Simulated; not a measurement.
Hf2NO: balancing the decomposition

Computed with an electronic-structure code, DFT PBE, scalar-relativistic, plane waves, PAW. Settings: cutoff 420 eV, Γ-centred meshes spaced at most about 0.3 Å⁻¹, and about 0.25 Å⁻¹ or finer for metals (2π included), Gaussian smearing. No spin polarisation.

Formation energies are uncorrected and refer to the elements' standard structures at the same level (N₂, O₂ as molecules).

These are static total energies at zero pressure. These runs have no spin–orbit coupling, which can matter for Hf. In Hf2NO R-3m an odd number of electrons in the primitive cell allows no gap without spin; a larger cell or a magnetic state could open one. A magnetic state wasn't ruled out in cells without spin, among them Hf2NO R-3m.

A trial structure of Hf2NO (reached from: KPrO2 type (R-3m); relaxed: space group R-3m (No. 166), a = 3.253 Å, c = 15.655 Å) has a formation energy of -1.864 eV/atom. At its composition the lowest mixture among the elements and 12 reference phases computed alike (others may be missing) consists of these:

```csv
phase,source,ΔE_f (eV/atom)
Hf3N2 (R-3m),Materials Project,-1.407
HfO2 (P2_1/c),COD,-3.461
```

Problem. Write the balanced decomposition and find its energy per atom, per formula unit and per mole of formula units.

Solution. Balancing Hf, N and O gives 2 Hf2NO → Hf3N2 + HfO2. The left side holds 8 atoms, and the products take 5/8 (Hf3N2) and 3/8 (HfO2) of them. The mixture therefore lies at 5/8 × (-1.407) + 3/8 × (-3.461) = -2.177 eV/atom. The reaction energy is -2.177 − (-1.864) = -0.313 eV/atom. Times 4 atoms that is -1.252 eV per Hf2NO, and times 96.485 it is -121 kJ per mole of Hf2NO. Decomposition is downhill, so the trial structure is unstable against this mixture.
